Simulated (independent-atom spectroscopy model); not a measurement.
La₂TiZnO₆: neutron scattering length density

Material: La₂TiZnO₆, density 6.36 g/cm³ (from a DFT-relaxed cell). Computed from tabulated neutron scattering lengths and cross sections; absorption goes as the wavelength, and magnetic scattering is left out.

Wavelength 1.798 Å.

```
Scattering length density                                : 4.22 × 10⁻⁶ Å⁻²
Critical q                                               : 0.0146 Å⁻¹
Absorption coefficient                                   : 0.198 cm⁻¹
Incoherent coefficient                                   : 0.0409 cm⁻¹
N × coherent cross section (no crystal structure)        : 0.377 cm⁻¹
1/e length, absorption and incoherent                    : 41.9 mm
X-ray scattering length density at Cu Kα (rₑNΣf₁, Henke) : 46.6 × 10⁻⁶ Å⁻²
```
